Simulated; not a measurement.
**A decomposition energy, worked out: BiSe4**

These are results of an electronic-structure code, DFT PBE, scalar-relativistic, plane waves, PAW, not measurements. Settings: cutoff 420 eV, Γ-centred meshes spaced at most about 0.3 Å⁻¹, and about 0.25 Å⁻¹ or finer for metals (2π included), Gaussian smearing. No spin polarisation.

Formation energies are uncorrected and refer to the elements' standard structures at the same level.

All energies are static (0 K, no zero-point motion). No dispersion correction is applied, so the spacing and binding between layers, chains or molecules are poorly described (Bi2Se3 R-3m). Spin–orbit coupling, which can matter for Bi, is left out. In BiSe4 I4/mmm an odd number of electrons in the primitive cell allows no gap without spin; a larger cell or a magnetic state could open one. The reference form of Se is held partly by dispersion forces, which this level lacks.

A trial structure of BiSe4 (reached from: SrGa4 type (I4/mmm); relaxed: space group I4/mmm (No. 139), a = 5.440 Å, c = 9.196 Å) has a formation energy of 0.265 eV/atom. At its composition the lowest mixture among the elements and 7 reference phases computed alike (others may be missing) consists of these:

```tsv
phase	source	ΔE_f (eV/atom)
Se (solid)	element	0.000
Bi2Se3 (R-3m)	Materials Project	-0.392
```

Problem. Write the balanced decomposition and find its energy per atom, per formula unit and per mole of formula units.

Solution. Balancing Bi and Se gives 2 BiSe4 → 5 Se + Bi2Se3. The left side holds 10 atoms, and the products take 5/10 (Se) and 5/10 (Bi2Se3) of them. The mixture therefore lies at 5/10 × (0.000) + 5/10 × (-0.392) = -0.196 eV/atom. The reaction energy is -0.196 − (0.265) = -0.461 eV/atom. Times 5 atoms that is -2.305 eV per BiSe4, and times 96.485 it is -222 kJ per mole of BiSe4. Decomposition is downhill, so the trial structure is unstable against this mixture.
